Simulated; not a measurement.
Values for one crystal, relaxed and computed with DFT-PBE with PAW potentials; other levels are named.

| Quantity | Value |
|---|---|
| Volume per atom | 23.29 Å³ |
| Band gap | 2.70 eV (indirect) |
| Valence-band maximum | off the standard path, at k = (0.219, -0.219, 0.333) |
| Conduction-band minimum | at Γ |
| Electron effective mass | 0.24, 0.24, 0.32 mₑ (principal values) |
| Formation energy from the elements (no fitted shifts) | -95 kJ/mol of atoms |
| Bulk modulus (Birch–Murnaghan fit) | 38.9 GPa |

**Question.** Which of these materials gives this?
A. ZnS, R3m (Pearson symbol hR10)
B. ZnGa2Te4, I-4 (Zn on 2a, Ga on 2b, Ga on 2d, Te on 8g)
C. Al2CdS4, I-4 (Al on 2b, Al on 2d, Cd on 2a, S on 8g)
D. PdS2, Pbca (S on 8c, Pd on 4a)

**Answer.** C, Al2CdS4, I-4 (Al on 2b, Al on 2d, Cd on 2a, S on 8g)

The cell is a constructed one: a structure type filled with these elements; the Crystallography Open Database files this formula in space group No. 82, but the cells were not matched. Whether it is the stable phase at ambient conditions was not checked. The PBE relaxation kept the symmetry of its start; its stability against distortions is not shown here. The references are the lowest solids computed at this level, not always the standard phases. Spin–orbit coupling is left out wherever it is not named.

Potentials: the later of the program's two PAW sets.
